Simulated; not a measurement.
**Question.** Each is relaxed and computed with r²SCAN (plane waves, PAW). Which is the only metal?
(A) Ca2H3Br, P-3m1 (Ca on 2d, H on 2d, H on 1a, Br on 1b)
(B) RbAg3S2, C2/m (Pearson symbol mS24)
(C) CaAg2Ge2, I4/mmm (Ag on 4d, Ge on 4e, Ca on 2a)
(D) GaGeTe, R-3m (Ga on 6c, Ge on 6c, Te on 6c)

**Answer.** C, CaAg2Ge2, I4/mmm (Ag on 4d, Ge on 4e, Ca on 2a). CaAg2Ge2: metal; GaGeTe: gap 0.60 eV (direct); Ca2H3Br: gap 2.10 eV (indirect); RbAg3S2: gap 0.58 eV (indirect). Standing as an ambient phase not checked: CaAg2Ge2, I4/mmm (Ag on 4d, Ge on 4e, Ca on 2a); GaGeTe, R-3m (Ga on 6c, Ge on 6c, Te on 6c); Ca2H3Br, P-3m1 (Ca on 2d, H on 2d, H on 1a, Br on 1b); RbAg3S2, C2/m (Pearson symbol mS24). Weakly bound layers, chains or molecules computed without a dispersion correction, so cells and soft constants are ill determined: GaGeTe, R-3m (Ga on 6c, Ge on 6c, Te on 6c). All cells were relaxed under the symmetry of their starts (and spin orders); stability against distortions was not tested throughout. Rows with no word on spin ran without spin polarisation. Spin–orbit coupling is left out wherever it is not named.

Potentials: the later of the program's two PAW sets.
